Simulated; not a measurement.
Starting cell, CrCuO2 (delafossite type, space group R-3m):

```xyz
4
Lattice="1.4819 0.8556 5.6401 -1.4819 0.8556 5.6401 0.0000 -1.7111 5.6401" Properties=species:S:1:pos:R:3 pbc="T T T"
Cu     0.0000     0.0000     0.0000
Cr     0.0000     0.0000     8.4602
O      0.0000     0.0000     1.8295
O      0.0000     0.0000    15.0910
```

In this cell atom 3 (O, nearest neighbour Cu at 1.829 Å; its periodic images, 3.0 Å or more away, move with it) is moved by s along Cartesian [111], unit vector (0.577, 0.577, 0.577); all other atoms and the cell stay fixed.

Computed with PBEsol (plane waves to 420 eV, PAW, scalar-relativistic). k mesh 10×10×10 (Γ-centred), Fermi-Dirac smearing 0.05 eV. E stands for the smeared free energy. CrCuO2 is run spin-polarised and with no Hubbard U. CrCuO2 was relaxed with its symmetry unable to fall. Relaxed CrCuO2 ends ferromagnetic. Other magnetic orders were not checked, so this need not be the ground state. The zero of ΔE is the undisplaced structure.

Successive frames, forces in eV/Å:

| frame | ΔE (eV/cell) | F on Cu1 | F on Cr2 | F on O3 | F on O4 |
|---|---|---|---|---|---|
| s = -0.074 Å | 0.040 | (-0.064, -0.063, -0.542) | (-0.341, -0.307, -0.317) | (0.439, 0.403, 1.004) | (-0.034, -0.032, -0.145) |
| s = 0.000 Å | 0.000 | (0.000, 0.000, 0.000) | (0.000, 0.000, 0.000) | (0.000, 0.000, 0.000) | (0.000, 0.000, 0.000) |
| s = 0.074 Å | 0.043 | (0.077, 0.079, 0.425) | (0.362, 0.407, 0.451) | (-0.487, -0.536, -1.029) | (0.048, 0.050, 0.153) |

### Question
What are the energy and the forces in the next frame, s = 0.148 Å?

### Answer
ΔE (eV/cell) = 0.178.

```json
[
 {"atom": "Cu1", "Fx": "0.156", "Fy": "0.163", "Fz": "0.741"},
 {"atom": "Cr2", "Fx": "0.722", "Fy": "0.935", "Fz": "1.044"},
 {"atom": "O3", "Fx": "-0.992", "Fy": "-1.217", "Fz": "-2.101"},
 {"atom": "O4", "Fx": "0.113", "Fy": "0.119", "Fz": "0.316"}
]
```

(For displaced atoms, the force is minus the slope of the energy, and its curvature is a force constant, which sets phonon frequencies.)
